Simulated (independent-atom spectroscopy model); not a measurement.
**Microprobe k-ratios of In₂Ni₃Se₂**

Material: In₂Ni₃Se₂, density 7.798 g/cm³ (from a DFT-relaxed cell). Simulated microprobe data: single-scattering Monte Carlo (8000 tracks, Dirac elastic cross sections, Joy-Luo stopping), k-ratios against notional pure-element standards, absorption on the way out, no fluorescence or Coster-Kronig feeding. H to Be give no line.

Beam 25 keV at normal incidence, take-off angle 40°.

| line | mass share (%) | k-ratio | k / mass fraction | escaping fraction | mean depth (nm) |
| --- | --- | --- | --- | --- | --- |
| In Lα | 40.7 | 0.357 | 0.88 | 0.71 | 500 |
| Ni Kα | 31.2 | 0.323 | 1.03 | 0.92 | 440 |
| Se Lα | 28.0 | 0.116 | 0.41 | 0.23 | 540 |

Run: 1.1 s of CPU time on 1 thread of Intel(R) Xeon(R) Processor @ 2.60GHz (shared host), peak memory 0.87 GiB. The time includes the standards where they had not yet been cached.
